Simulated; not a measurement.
A starting guess for GaN:

```
CELL_PARAMETERS angstrom
      3.12940     0.00000     0.00000
     -1.56470     2.71014     0.00000
      0.00000     0.00000     4.36162
ATOMIC_POSITIONS crystal
  Ga 0.00000 0.00000 0.00000
  Ga 0.00000 0.00000 0.50000
  N  0.33333 0.66667 0.25000
  N  0.66667 0.33333 0.75000
```

What pressure does PBEsol (plane waves, PAW) find here?

21.9 GPa.

Cell and atoms are relaxed under the start's symmetry. What changes?

The volume grows by 4.0 % and the energy changes by -436 meV/atom; space group P6_3/mmc. Structure at the end of this first relaxation, on a coarse k-mesh:
```
CELL_PARAMETERS angstrom
      2.96882     0.00000     0.00000
     -1.48441     2.57107     0.00000
      0.00000     0.00000     5.04055
ATOMIC_POSITIONS crystal
  Ga 0.00000 0.00000 0.00000
  Ga 0.00000 0.00000 0.50000
  N  0.33333 0.66667 0.25000
  N  0.66667 0.33333 0.75000
```

A made-up cell: these elements were put on the sites of a structure type; the Crystallography Open Database copy checked does not list it. It is not the phase usual at ambient conditions (space group No. 186, 216). Symmetry was held in the PBEsol relaxation; whether a distortion lowers the energy is not shown.

Potentials: the later of the program's two PAW sets.
